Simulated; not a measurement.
A run. Input:

Input:
```yaml
crystal:
  lattice:
    - [0.0, 3.6771875705, 3.6771875705]
    - [3.6771875705, 0.0, 3.6771875705]
    - [3.6771875705, 3.6771875705, 0.0]
  atoms:
    - { symbol: Zr, position: [0.25, 0.25, 0.25] }
    - { symbol: Zr, position: [0.0, 0.0, 0.0] }
    - { symbol: Zn, position: [0.625, 0.125, 0.625] }
    - { symbol: Zn, position: [0.625, 0.625, 0.625] }
    - { symbol: Zn, position: [0.125, 0.625, 0.625] }
    - { symbol: Zn, position: [0.625, 0.625, 0.125] }
kpoints:
  mp_grid: { grid: [10, 10, 10] }
  band_path:
    path:
      - [[0.0, 0.0, 0.0], [0.5, 0.0, 0.5], [0.625, 0.25, 0.625]]  # Γ-X-U
      - [[0.375, 0.375, 0.75], [0.0, 0.0, 0.0], [0.5, 0.5, 0.5], [0.5, 0.25, 0.75], [0.5, 0.0, 0.5]]  # K-Γ-L-W-X
    npoints: 18
hamiltonian:
  xc: r2scan
  pseudopotentials: { kind: paw }
magnetization: { spin_polarized: true }
scf:
  n_extra_bands: 14
  convergence: { dr2_threshold: 0.0000000001 }
  occupations: { method: gaussian, width: 0.1 }
checkpoint: { write: metal.run }
output:
  forces: true
  stress: true
  eigenvalues: true
  cutoff_correction: 700 eV
  dos:
    e_range: [-15.0, 12.0]
    de: 0.05
    nscf_kmesh: { grid: [15, 15, 15] }
    projected: { site_lists: { cell: [Zn, Zr] } }
```

Output (shortened):

```
Pseudopotential: Zr, paw, valence charge 12
Pseudopotential: Zn, paw, valence charge 12
Functional definition: r2SCAN
Crystal: 6 atoms, lattice volume = 99.444 Å³
Basis set: ecut = 500 eV, 2565 PW (Γ), exchange–correlation on 160×160×160 points (64 copies of the dense FFT grid, shifted against one another)
Bands: 50, of which v1, the nominal top of the filled ones, is band 36 counted from 1 (35 counted from 0)
Symmetry: 48 space group operations
Space group: Fd-3m (ITA 227), of the structure as read, at distance tolerance 4.6e-5 Å
k-points: 47 of 1000
SCF iter   1: F=—  HF=-21695.294501 eV  |F-HF|=—  |Δ(HF+E_count)|=         —  Δρ=2.97e-2 (↑2.97e-2 ↓2.91e-2)  dr2=3.53e0  dr2_τ=9.83e-3  dr2_m=5.06e-2  M=1.811 μB ∫|m|=1.869 μB  β_m=1.00  ethr=3.10e-3  ⟨swp⟩=7.2  Hψ=20010  notcnv=0  defer=51
Mixer restart at iter 1: flushing history
preconditioner: auto → Kerker (q_TF=auto, 2.585 Å⁻¹)
spin=Collinear: Kerker preconditioning applied to the charge; magnetization (m = ρ↑ − ρ↓) channel mixes plain (no charge-response kernel on spin).
SCF iter   2: F=—  HF=-21695.115694 eV  |F-HF|=—  |Δ(HF+E_count)|=   1.79e-1  Δρ=1.49e-2 (↑1.49e-2 ↓1.43e-2)  dr2=1.15e0  dr2_τ=3.33e-3  dr2_m=8.22e-3  M=1.984 μB ∫|m|=2.077 μB  β_m=0.75  ethr=3.10e-3  ⟨swp⟩=2.4  Hψ=8790  notcnv=0  defer=493  κ⁻¹=1.0e0(r=1)
SCF iter   3: F=—  HF=-21695.062765 eV  |F-HF|=—  |Δ(HF+E_count)|=   5.29e-2  Δρ=8.64e-3 (↑8.10e-3 ↓8.64e-3)  dr2=3.80e-1  dr2_τ=1.03e-3  dr2_m=3.50e-3  M=2.183 μB ∫|m|=2.307 μB  β_m=1.00  ethr=1.60e-3  ⟨swp⟩=2.2  Hψ=6879  notcnv=0  defer=491  κ⁻¹=3.8e-2(r=2)
SCF iter   4: F=—  HF=-21694.942227 eV  |F-HF|=—  |Δ(HF+E_count)|=   1.21e-1  Δρ=5.50e-3 (↑3.93e-3 ↓5.50e-3)  dr2=3.97e-2  dr2_τ=2.48e-4  dr2_m=4.60e-3  M=2.311 μB ∫|m|=2.448 μB  β_m=1.00  ethr=5.28e-4  ⟨swp⟩=2.1  Hψ=8511  notcnv=0  defer=498  κ⁻¹=5.4e-3(r=3)
SCF iter   5: F=—  HF=-21694.989493 eV  |F-HF|=—  |Δ(HF+E_count)|=         —  Δρ=3.02e-3 (↑3.00e-3 ↓3.02e-3)  dr2=1.82e-2  dr2_τ=5.93e-5  dr2_m=1.02e-4  M=2.294 μB ∫|m|=2.412 μB  β_m=1.00  ethr=5.52e-5  ⟨swp⟩=2.0  Hψ=9084  notcnv=0  defer=554
Mixer restart at iter 5: flushing history
SCF iter   6: F=—  HF=-21694.995696 eV  |F-HF|=—  |Δ(HF+E_count)|=   6.20e-3  Δρ=2.54e-3 (↑2.41e-3 ↓2.54e-3)  dr2=1.21e-2  dr2_τ=2.43e-5  dr2_m=3.56e-5  M=2.280 μB ∫|m|=2.394 μB  β_m=1.00  ethr=2.52e-5  ⟨swp⟩=1.0  Hψ=4756  notcnv=0  defer=554  κ⁻¹=1.0e0(r=1)
SCF iter   7: F=—  HF=-21695.002392 eV  |F-HF|=—  |Δ(HF+E_count)|=   6.70e-3  Δρ=7.47e-4 (↑7.47e-4 ↓6.18e-4)  dr2=1.55e-3  dr2_τ=6.25e-6  dr2_m=4.26e-5  M=2.224 μB ∫|m|=2.330 μB  β_m=1.00  ethr=1.68e-5  ⟨swp⟩=2.4  Hψ=7389  notcnv=0  defer=554  κ⁻¹=1.6e-2(r=2)
SCF iter   8: F=—  HF=-21695.002304 eV  |F-HF|=—  |Δ(HF+E_count)|=   8.80e-5  Δρ=3.48e-4 (↑2.69e-4 ↓3.48e-4)  dr2=3.55e-4  dr2_τ=1.75e-6  dr2_m=7.19e-6  M=2.215 μB ∫|m|=2.320 μB  β_m=1.00  ethr=2.15e-6  ⟨swp⟩=2.2  Hψ=7618  notcnv=0  defer=554  κ⁻¹=2.7e-3(r=3)
SCF iter  20: F=-21695.002399 eV  HF=-21695.002399 eV  |F-HF|=1.82e-11  |Δ(HF+E_count)|=  7.64e-10  Δρ=9.83e-8 (↑9.83e-8 ↓7.80e-8)  dr2=9.47e-12  dr2_τ=1.30e-13  dr2_m=1.72e-12  M=2.223 μB ∫|m|=2.327 μB  ethr=1.00e-12  ⟨swp⟩=8.9  Hψ=20976  notcnv=0
SCF 1 converged in 20 iterations: F = -21695.002399 eV  dr2 = 9.47e-12
Stability not checked (another_mixer)
NSCF: frozen V_eff on 110 k-points
NSCF: frozen V_eff on 120 k-points
SCF converged after 20 iterations
Magnetization: 2.2229 μB (37.1115 up, 34.8885 down)
Absolute magnetization: 2.3314 μB (∫|ρ↑−ρ↓|, with the PAW one-centre terms)
Spin contamination: 0.0672 ħ² per cell (⟨S²⟩ above its minimum at these occupations)
Per-site moments (μB) at R_I (Å): [(0.6990863900918467, 1.2576971813079139), (0.6990863900918466, 1.2576971813079139), (0.006248832840680888, 1.0725677600531174), (0.006248832840681211, 1.0725677600531174), (0.006248832840680936, 1.0725677600531174), …
Free energy (F): -21695.002399 eV
Harris-Foulkes:  -21695.002399 eV  (|F-HF|=1.82e-11)
Internal energy: -21694.987341 eV  (E = F + TS)
E sigma→0 (E₀):  -21694.994870 eV
Entropy (-TS):   -0.015058 eV (-2.510 meV/atom)
Estimated correction to a cutoff of 700 eV: -0.006832 eV
Fermi energy:    13.132469 eV
--- Per-component energies (eV) ---
  E_band       = 64.126058
  E_kinetic    = 1189.730403
  E_local      = -7412.921157  (includes V_loc(G=0)·N_el)
  E_nonlocal   = 2604.183169
  E_hartree    = 3026.848262
  E_xc         = -814.229633
  E_vxc        = -648.295610  (∫ρ·V_xc dr)
  E_paw        = -13317.048004  (= ΣΔE_a)
  E_vpaw       = -1760.794688  (= ΣTr[D̂ρ^β])
  E_aug_tail   = -0.000160  (compensation charges beyond the density's cutoff)
  E_vtau       = 38.527459  (kinetic-family band-sum trace: ∫τ·v_τ [+ j·A + Jᵃ·Aᵃ] dr)
  E_ewald      = -6970.490263
  E_core_change = -1.059958  (= ΣΔE_core)
  E_smearing   = -0.015058  (= −TS)
  E_closure    = 0.000000  (closes the sum)
  Σ components = -21695.002399   (vs F -21695.002399, Δ=0.00e0)
  [band-id]    e_kinetic+e_local+e_nonlocal+2·e_hartree+e_vxc+e_vpaw+e_augmentation_tail+e_vtau = 64.125941   (vs E_band 64.126058, Δ=-1.17e-4)
--- Forces (eV/Å), atoms counted from 1 ---
  atom   1  Zr     0.00000000     0.00000000     0.00000000
  atom   2  Zr     0.00000000     0.00000000     0.00000000
  atom   3  Zn     0.00000000     0.00000000     0.00000000
  atom   4  Zn     0.00000000     0.00000000     0.00000000
  atom   5  Zn     0.00000000     0.00000000     0.00000000
  atom   6  Zn     0.00000000     0.00000000     0.00000000
  max |Σ_I F_I| component: 1.45e-19 eV/Å
--- Stress (GPa, compression-positive) ---
       -0.006349       0.000000       0.000000
        0.000000      -0.006349       0.000000
        0.000000       0.000000      -0.006349
  P = ⅓ Tr σ = -0.0063 GPa (-0.063 kbar)
--- Band table (eV; the first three rows and the last of 94) ---
  k-point 0 ↑: bands = ["-37.5843", "-37.4628", "-15.1022", "-15.1022", "-15.1022", "-14.7745", "-14.7745", "-14.7745", "3.2711", "4.8211", "4.9754", "4.9754", "4.9754", "5.2607", "5.2607", "5.4497", "5.4497", "5.4497", "6.0327", "6.0327", "6.0327", "6.0533", …
  k-point 1 ↑: bands = ["-37.5821", "-37.4650", "-15.1058", "-15.1058", "-15.1014", "-14.7763", "-14.7707", "-14.7707", "3.3586", "4.8558", "4.9852", "4.9939", "4.9939", "5.2705", "5.2705", "5.4417", "5.4592", "5.4592", "6.0183", "6.0183", "6.0241", "6.0317", …
  k-point 2 ↑: bands = ["-37.5758", "-37.4713", "-15.1149", "-15.1149", "-15.0999", "-14.7806", "-14.7615", "-14.7615", "3.6048", "4.9589", "5.0155", "5.0438", "5.0438", "5.3013", "5.3013", "5.4232", "5.4892", "5.4892", "5.9402", "5.9671", "5.9671", "6.0290", …
  k-point 46 ↓: bands = ["-37.0400", "-37.0400", "-14.5381", "-14.5381", "-14.3482", "-14.3482", "-14.1549", "-14.1549", "4.9711", "4.9711", "5.2777", "5.2777", "5.4421", "5.4421", "5.5119", "5.5119", "5.6842", "5.6842", "5.7682", "5.7682", "5.8325", …
```

Cost: roughly 5 core-minutes on shared cores.

The workflow started from a Materials Project entry (that database holds measured and hypothetical structures alike); the Crystallography Open Database files this formula in space group No. 227, but the cells were not matched. Whether it is the stable phase at ambient conditions was not checked. The cell was relaxed with r²SCAN under the symmetry of its start; whether a distortion lowers the energy is not shown. The run started spin-polarised, from site moments that are left out of the input above. Spin order of the final state: ferromagnetic, chosen from 4 collinear starts compared on coarse meshes (ties went to the first, and starts can fall back to one state), not a proven ground state. Other orbital occupations within this spin state were not tried. Spin–orbit coupling is left out wherever it is not named.

Potentials: the later of the program's two PAW sets.

The program is a plane-wave DFT code.
